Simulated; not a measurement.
hypothetical Mo (simple cubic)

```
Mo
1.0
    2.56916     0.00000     0.00000
    0.00000     2.56916     0.00000
    0.00000     0.00000     2.56916
Mo
1
Direct
  0.00000   0.00000   0.00000
```

E(V) scan at fixed shape, V₀ the volume above. Symmetry pins the atoms to their sites.

Method: PBEsol (plane waves to 420 eV, PAW, scalar-relativistic). k mesh 18×18×18 (Γ-centred), Fermi-Dirac smearing 0.05 eV. The energy includes the smearing's −TS. Compression counts positive. Mo is run without spin polarisation. Mo was placed on the given prototype; in this space group it isn't among the measured cells at hand, so it is a hypothetical phase, unless it forms under other conditions; the measured ambient cells at hand have space group No. 229. Mo was relaxed with its symmetry unable to fall. The zero of ΔE is the relaxed starting cell. The last digit holds for this mesh only.

| V (Å³/atom) | ΔE (meV/atom) |
|---|---|
| 15.262 | 131.9 |
| 15.686 | withheld |
| 16.110 | 30.0 |
| 16.534 | 7.2 |
| 16.958 | 0.0 |
| 17.382 | 6.6 |
| 17.806 | 25.2 |
| 18.230 | 54.4 |
| 18.654 | 93.0 |

### Question
Fit a third-order Birch-Murnaghan form (E₀, V₀, B₀, B₀′ free) to the given rows and predict ΔE at V = 15.686.

### Answer
Least squares on the 8 given rows: ΔE = E₀ + (9V₀B₀/16)·y²·[2 + (B₀′ − 4)y], y = (V₀/V)^(2/3) − 1, with V₀ = 16.958 Å³/atom, B₀ = 207.4 GPa (160.2 GPa = 1 eV/Å³; the term in eV is multiplied by 1000), B₀′ = 4.22, E₀ = 0.00 meV/atom; root-mean-square residual 0.03 meV/atom. At 15.686 the fit gives 70.7 meV/atom; the calculation gives 70.7 meV/atom, the same to the digits shown. For the pressure the fit gives 19.1 GPa against the computed 19.1 GPa.

(Under strain, the slope of the energy per volume gives the stress and its curvature an elastic modulus.)
